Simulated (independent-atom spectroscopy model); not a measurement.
**X-ray reflectivity of MoSe₂ / Al₂O₃**

Simulated: specular X-ray reflectivity by Parratt recursion with Névot-Croce roughness and Henke factors; no beam divergence or background; θ is the grazing angle of incidence, not 2θ. Photon energy 10000 eV; layers from the top.

```
layer  density (g/cm³)  thickness (nm)  roughness of its top (nm)
MoSe₂             6.27            1.65                       0.25
Al₂O₃             3.95       substrate                       0.27
```

(θ (°), log₁₀ R): (0.100, -0.01), (0.150, -0.01), (0.200, -0.02), (0.250, -0.69), (0.300, -1.25), (0.350, -1.59), (0.400, -1.85), (0.450, -2.06), (0.500, -2.23), (0.550, -2.38), (0.600, -2.52), (0.650, -2.64), (0.700, -2.76), (0.750, -2.86), (0.800, -2.97), (0.850, -3.07), (0.900, -3.16), (0.950, -3.25), (1.000, -3.35), (1.050, -3.44), (1.100, -3.53), (1.150, -3.61), (1.200, -3.70), (1.250, -3.79), (1.300, -3.88), (1.350, -3.97), (1.400, -4.07), (1.450, -4.16), (1.500, -4.25), (1.550, -4.35), (1.600, -4.44), (1.650, -4.54), (1.700, -4.64), (1.750, -4.74), (1.800, -4.84), (1.850, -4.93), (1.900, -5.03), (1.950, -5.12), (2.000, -5.21), (2.050, -5.30), (2.100, -5.37), (2.150, -5.44), (2.200, -5.50), (2.250, -5.55), (2.300, -5.60), (2.350, -5.64), (2.400, -5.67), (2.450, -5.70), (2.500, -5.72), (2.550, -5.75)

The reflectivity stays below one half from 0.25° on. Away from its ends the grid shows no minima deeper than 0.02 in log₁₀ R, and log₁₀ R is -5.7 at 2.55°.
